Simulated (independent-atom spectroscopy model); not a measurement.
## Ion backscattering of SrV₄O₁₀

Material: SrV₄O₁₀, density 3.897 g/cm³ (from a DFT-relaxed cell). Calculated for a thin film: kinematic factor at the mean atomic weight, Rutherford cross section in the laboratory frame with L'Ecuyer screening, area = atoms × cross section. Energy loss, isotope splitting and nuclear resonances are left out, resolution is ideal, and atoms about as light as the ion give no peak.

Conditions: 2 MeV ⁴He ions, scattering angle 165°.

```tsv
energy (keV)	assignment	relative intensity	kinematic factor	cross section (b/sr)
732	O	27.1	0.3659	0.0757
1468	V	100.0	0.7338	0.699
1671	Sr	68.6	0.8355	1.92
```

**Question.** How do the shares of the listed intensity compare with the atomic fractions?

**Answer.** V: 51.1 % of the intensity, 26.7 % of the atoms; Sr: 35.0 % of the intensity, 6.7 % of the atoms; O: 13.8 % of the intensity, 66.7 % of the atoms. The Rutherford cross section grows roughly as Z².
